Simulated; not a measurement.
**Notes on AsRu**

```
Ru As
1.0
     5.40513    2.70257    2.70257
     2.70257    5.40513    2.70257
     2.70257    2.70257    5.40513
Ru As
2 2
Direct
  0.00000 0.00000 0.00000
  0.50000 0.50000 0.50000
  0.25000 0.25000 0.25000
  0.75000 0.75000 0.75000
```

Method: PBEsol, collinear spin; PAW, plane waves to 420 eV, 6×6×6 Γ-centred mesh, fermi-dirac occupations (width 0.1 eV), atoms fixed.

Magnetic state (reached from a saved solution, and it need not be the lowest): Ru1 down, Ru2 down.

**Question.** What do density and ELF say about some of the short contacts?

**Answer.** Ru–As at 2.70 Å: least valence density 0.34 e/Å³ and ELF 0.37 there. These are pseudo-fields; inside the PAW spheres they differ from the all-electron ones.

**Question.** Give the spin moments.

**Answer.** Ru1 -0.60, Ru2 -0.60 μB of spin moment in Bader basins; net size 1.25 μB a cell.

**Question.** Which element gives electrons and which takes them?

**Answer.** Bader charges in e: As -0.17, Ru +0.17. In the mean Ru gives up most and As takes most.

**Question.** What is the formation energy?

**Answer.** 0.72 eV an atom against the elements' usual phases (free molecules for gases, crystals otherwise, with no correction for O₂ or N₂), so at this geometry it isn't bound against them. Relaxing would lower it.

**Question.** What happens at the Fermi level?

**Answer.** It is a metal, with about 6 states/eV a cell as the mean within 0.25 eV of the Fermi level, mostly Ru d (74 %) and As p (16 %).

**Question.** Is the cell too large or too small?

**Answer.** The pressure is -23.5 GPa (compression positive), so with the atoms held at these fractions the cell would first shrink.

Origin: a known structure type with other elements, at an estimated volume, so it need not be a known compound. Caveats: the k mesh is coarse if the cell is a metal; atoms or cell far from equilibrium.

Time and hardware: the run behind this (4 atoms in its input) took 3 min (wall time) on one thread (processor not recorded). The program was a development build.
